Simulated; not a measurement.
Be₃N₂:
```xyz
10
Lattice="2.8372 0.0000 0.0000 -1.4186 2.4571 0.0000 0.0000 0.0000 9.7100" Properties=species:S:1:pos:R:3 pbc="T T T"
Be     0.0000     1.6380     0.7598
Be     1.4186     0.8190     8.9501
Be     1.4186     0.8190     5.6148
Be     0.0000     1.6380     4.0952
Be     0.0000     0.0000     2.4275
Be     0.0000     0.0000     7.2825
N      0.0000     0.0000     0.0000
N      0.0000     0.0000     4.8550
N      0.0000     1.6380     2.4275
N      1.4186     0.8190     7.2825
```

This is the PBEsol-relaxed structure. x, y and z are the axes in which the lattice vectors are written.

All from PBEsol (plane waves, PAW), unless another level is named. Give the hole effective mass, band 2 of 2 at the edge.

0.37 along x, 1.9 along z (mₑ).

Next, the formation energy from the elements (no fitted shifts)?

-108 kJ/mol of atoms.

And the conduction-band minimum?

at M (3 equivalent valleys).

Space group P6_3/mmc. The workflow started from a Materials Project entry (that database holds measured and hypothetical structures alike); the Crystallography Open Database copy checked does not list it. COD files the formula under space group No. 206. Its standing as an ambient phase is unchecked. The cell was relaxed with PBEsol under the symmetry of its start; whether a distortion lowers the energy is not shown. The references are the lowest solids computed at this level, not always the standard phases (solids in place of the gases).

Potentials: the later of the program's two PAW sets.

Edges and masses are those of Kohn–Sham bands, whose gap is no quasiparticle gap.
